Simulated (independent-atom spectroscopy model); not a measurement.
## PrIn₃: electron backscattering and penetration

Material: PrIn₃, density 7.91 g/cm³ (from a cell in the Crystallography Open Database). Monte Carlo simulation with 6000 electron tracks, free-atom Dirac elastic cross sections and the Joy-Luo stopping power; no straggling, secondaries or channelling.

Input settings:

```yaml
task: "sem"
elements: ["Pr", "In"]
counts: [1, 3]
density: 7.91   # g/cm^3
beam_energy: [15, 20, 50]   # keV
tilt: 60   # deg
```

Beam tilt 60° from the normal.

```
beam (keV)  backscatter coefficient  mean exit energy / beam energy  depth holding 99 % of tracks (nm)  median deposition depth (nm)  radius holding 90 % of exits (nm)
        15                     0.58                            0.82                                700                           180                                380
        20                     0.59                            0.82                               1100                           290                                620
        50                     0.60                            0.83                               5000                          1300                               2700
```

Run: 2.5 s of CPU time on 1 thread of Intel(R) Xeon(R) Processor @ 2.60GHz (shared host), peak memory 0.87 GiB.
